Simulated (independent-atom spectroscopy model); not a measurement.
## X-ray reflectivity of Ni / LiNbO₃ / ZrN / SiC

Model calculation of the specular X-ray reflectivity by Parratt recursion with Névot-Croce roughness and Henke factors; no beam divergence or background; θ is the grazing angle of incidence, not 2θ. Photon energy 17479.3 eV; layers from the top.

```
 layer  density (g/cm³)  thickness (nm)  roughness of its top (nm)
    Ni             8.73            1.64                       0.55
LiNbO₃              4.2            7.23                       0.55
   ZrN             6.94            2.51                       0.49
   SiC             3.21       substrate                       0.78
```

(θ (°), log₁₀ R): (0.090, -0.02), (0.130, -0.18), (0.170, -1.04), (0.210, -1.66), (0.250, -1.35), (0.290, -1.55), (0.330, -2.12), (0.370, -2.65), (0.410, -2.34), (0.450, -2.29), (0.490, -2.51), (0.530, -2.95), (0.570, -3.29), (0.610, -3.25), (0.650, -3.27), (0.690, -3.43), (0.730, -3.69), (0.770, -3.98), (0.810, -4.25), (0.850, -4.46), (0.890, -4.57), (0.930, -4.66), (0.970, -4.86), (1.010, -5.25), (1.050, -5.93), (1.090, -6.22), (1.130, -5.98), (1.170, -6.05), (1.210, -6.47), (1.250, -7.67), (1.290, -7.43), (1.330, -6.90), (1.370, -6.90), (1.410, -7.21), (1.450, -7.85), (1.490, -7.99), (1.530, -7.59), (1.570, -7.49), (1.610, -7.63), (1.650, -7.97)

The reflectivity stays below one half from 0.17° on. Away from its ends the grid shows 6 minima deeper than 0.02 in log₁₀ R, and log₁₀ R is -8.0 at 1.65°.
